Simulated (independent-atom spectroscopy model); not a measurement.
## X-ray reflectivity of TiN / MgO

Simulated: specular X-ray reflectivity by Parratt recursion with Névot-Croce roughness and Henke factors; no beam divergence or background; θ is the grazing angle of incidence, not 2θ. Photon energy 10000 eV; layers from the top.

| layer | density (g/cm³) | thickness (nm) | roughness of its top (nm) |
| --- | --- | --- | --- |
| TiN | 5.08 | 1.69 | 0.56 |
| MgO | 3.58 | substrate | 0.56 |

(θ (°), log₁₀ R): (0.100, -0.01), (0.150, -0.02), (0.200, -0.03), (0.250, -0.87), (0.300, -1.39), (0.350, -1.73), (0.400, -1.99), (0.450, -2.20), (0.500, -2.39), (0.550, -2.56), (0.600, -2.71), (0.650, -2.86), (0.700, -2.99), (0.750, -3.12), (0.800, -3.25), (0.850, -3.38), (0.900, -3.50), (0.950, -3.63), (1.000, -3.75), (1.050, -3.88), (1.100, -4.00), (1.150, -4.13), (1.200, -4.26), (1.250, -4.39), (1.300, -4.53), (1.350, -4.67), (1.400, -4.81), (1.450, -4.95), (1.500, -5.10), (1.550, -5.25), (1.600, -5.40), (1.650, -5.55), (1.700, -5.71), (1.750, -5.87), (1.800, -6.04), (1.850, -6.20), (1.900, -6.36), (1.950, -6.52), (2.000, -6.68), (2.050, -6.83), (2.100, -6.98), (2.150, -7.11), (2.200, -7.24), (2.250, -7.36), (2.300, -7.47), (2.350, -7.58), (2.400, -7.69), (2.450, -7.79), (2.500, -7.90), (2.550, -8.00), (2.600, -8.11), (2.650, -8.22), (2.700, -8.33), (2.750, -8.45), (2.800, -8.57), (2.850, -8.70), (2.900, -8.83), (2.950, -8.97)

The reflectivity stays below one half from 0.25° on. Away from its ends the grid shows no minima deeper than 0.02 in log₁₀ R, and log₁₀ R is -9.0 at 2.95°.
